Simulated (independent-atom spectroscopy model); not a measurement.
# CaGa₂Ni: ion backscattering

Material: CaGa₂Ni, density 5.406 g/cm³ (from a cell in the Crystallography Open Database). Simulated ion backscattering from a thin film (Rutherford cross sections with L'Ecuyer screening, mean atomic weights, no energy loss or resonances); ideal resolution, and atoms about as light as the ion give no peak.

Conditions: 0.1 MeV ¹H ions, scattering angle 160°.

```tsv
energy (keV)	assignment	relative intensity	kinematic factor	cross section (b/sr)
90.7	Ca	21.3	0.9071	53.5
93.6	Ni	41.0	0.9356	103
94.5	Ga	100.0	0.9455	126
```

**Question.** How do the shares of the listed intensity compare with the atomic fractions?

**Answer.** Ga: 61.6 % of the intensity, 50.0 % of the atoms; Ni: 25.3 % of the intensity, 25.0 % of the atoms; Ca: 13.1 % of the intensity, 25.0 % of the atoms. The Rutherford cross section grows roughly as Z².
